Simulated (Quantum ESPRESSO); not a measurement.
BaTiO$_{3}$, space group P4/mmm (No. 123):

```yaml
crystal:
  lattice:
    - [3.96760, 0.00000, 0.00000]
    - [0.00000, 3.96760, 0.00000]
    - [0.00000, 0.00000, 4.08783]
  atoms:
    - { symbol: Ba, position: [0.50000, 0.50000, 0.50000] }
    - { symbol: Ti, position: [0.00000, 0.00000, 0.00000] }
    - { symbol: O, position: [0.50000, 0.00000, 0.00000] }
    - { symbol: O, position: [0.00000, 0.50000, 0.00000] }
    - { symbol: O, position: [0.00000, 0.00000, 0.50000] }
```
The cell was made here from a computed Materials Project entry: strained by +2 % along the cube axis and by -1 % across it, atoms relaxed (PBE without dispersion, pw.x of a modified build of Quantum ESPRESSO, symmetry kept). The parent is BaTiO3 in Pm-3m. Stability against distortions was not tested. The run has no spin polarisation.

```json
[
 {"site": "Ba", "Wyckoff letter": "d", "site symmetry": "4/mmm"},
 {"site": "Ti", "Wyckoff letter": "a", "site symmetry": "4/mmm"},
 {"site": "O1", "Wyckoff letter": "f", "site symmetry": "mmm"},
 {"site": "O2", "Wyckoff letter": "b", "site symmetry": "4/mmm"}
]
```

Cores are frozen. Against all-electron runs on small test molecules, this scheme's |Vzz| missed by −2 to +6 % on O. Ba, Ti had no test against all-electron runs. Spin–orbit coupling is left out, a limit on Ba.

### Question
Where does symmetry force the field gradient to vanish or to be axial, and what does the PAW reconstruction of the field gradient on a scalar-relativistic PBE ground state (Quantum ESPRESSO, JTH datasets) give?

### Answer
| site | by symmetry | Vzz (a.u.) | η_Q |
|---|---|---|---|
| Ba | axial, η = 0 (an axis of order 3 or more) | 0.068 | 0.00 |
| Ti | axial, η = 0 (an axis of order 3 or more) | 0.288 | 0.00 |
| O1 | η is free | 0.211 | 0.50 |
| O2 | axial, η = 0 (an axis of order 3 or more) | 0.352 | 0.00 |
